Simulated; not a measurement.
**PaBi (CsCl-type structure)**

Method: PBE+U (U_eff = 3 eV on Pa 5f), scalar-relativistic; collinear spin; PAW, 420 eV, 8×8×8 k-mesh, Gaussian smearing of 0.05 eV; PAW files: the program's generated set soft_2.

```xyz
2
Lattice="3.9046 0.0000 0.0000 0.0000 3.9046 0.0000 0.0000 0.0000 3.9046" Properties=species:S:1:pos:R:3 pbc="T T T"
Pa    0.0000    0.0000    0.0000
Bi    1.9523    1.9523    1.9523
```

This is a trial structure: such lanthanide and actinide compounds mostly take the rock-salt structure.

Magnetic state: ferromagnetic, site spin moments Pa 1.19 μB.

The cell above was scaled in volume, its shape and atoms being fixed by the lattice's symmetry. Energies are counted from the cell above.

Cell and atoms are those of this level's equilibrium.

```
V (Å³/atom)  ΔE (meV/atom)  P (GPa)  largest moment (μB)
      28.13           22.5      4.7                 1.14
      28.57           11.6      3.3                 1.15
      29.17            2.9      1.5                 1.17
      29.76            0.0      0.0                 1.19
      30.36            2.6     -1.4                 1.21
      30.95              ?        ?                    ?
      31.85           29.7     -4.4                 1.23
      32.74           58.1     -5.8                 1.24
```

Task: Fill in the withheld row.

Result: ΔE (meV/atom): 10.1, P (GPa): -2.7, largest moment (μB): 1.22.

Task: What do the points give for the equilibrium volume, the bulk modulus and its pressure derivative (third-order Birch–Murnaghan)?

Result: V0 = 29.77 Å³/atom, B0 = 73 GPa, B0′ isn't fixed: the energies give 3.8, and a fit of the pressures differs by over 0.35.

B0·V0 = 73.0 GPa × 29.77 Å³ = 13.57 eV/atom sets the scale: near the minimum ΔE ≈ ½ B0 V0 x², with x = V/V0 − 1, and a pressure of 0.7 GPa squeezes the volume by about 1 %. At the ends of the curve: x = −5.5 % predicts 20.6 meV/atom and the run gives 22.5; x = +10.0 % predicts 67.7 meV/atom and the run gives 58.1. Compression costs more and expansion less than the parabola says, since the crystal stiffens as it shrinks; B0′ measures that.

The moment grows with the volume: wider spacing narrows the bands, and exchange then polarises them more fully.

Open d and f shells can converge to several self-consistent states; this is the one that the run reached. For elements this heavy, spin–orbit coupling would shift levels and gaps; it isn't included here. The order of the orbitals lowers the symmetry, along an axis that is one of several equivalent ones. Site moments are of spin, integrated over atomic spheres. A U this large suits insulating oxides and halides; in metallic or weakly ionic compounds it tends to overlocalise the f shell and to swell the cell, often by several per cent. Moments, order and f weight that it makes in a metal aren't predictions. The moments were started parallel, and the real magnetic order may be another.

Run times: 8 of the runs behind this (inputs of 2 atoms) took 14 to 33 s of wall time each (median 18 s), on 2 threads (processor not recorded). The program was a development build.
